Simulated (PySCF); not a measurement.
# Data sheet of C4H5NO (SMILES C1=CN=COC1)

**Molecular properties.** Dipole moment: 2.11 D (PBE/def2-TZVP, PySCF) [1]. Dipole moment: 2.12 D (r2SCAN/def2-TZVP, PySCF) [1]. Highest occupied level: -5.37 eV (PBE/def2-TZVP, PySCF) [1]. Highest occupied level: -5.53 eV (r2SCAN/def2-TZVP, PySCF) [1]. Mean static polarisability: 55.6 bohr³ (PBE/def2-TZVP, PySCF) [1]. Mean static polarisability: 54.7 bohr³ (r2SCAN/def2-TZVP, PySCF) [1]. Orbital gap: 3.45 eV (PBE/def2-TZVP, PySCF) [1]. Orbital gap: 3.79 eV (r2SCAN/def2-TZVP, PySCF) [1].

[1] gas phase, geometry B3LYP-D3(BJ)/def2-SVP, with a planar ring (Cs), which is not a minimum of the energy.

Each value carries the errors of the level beside it; levels differ from row to row.
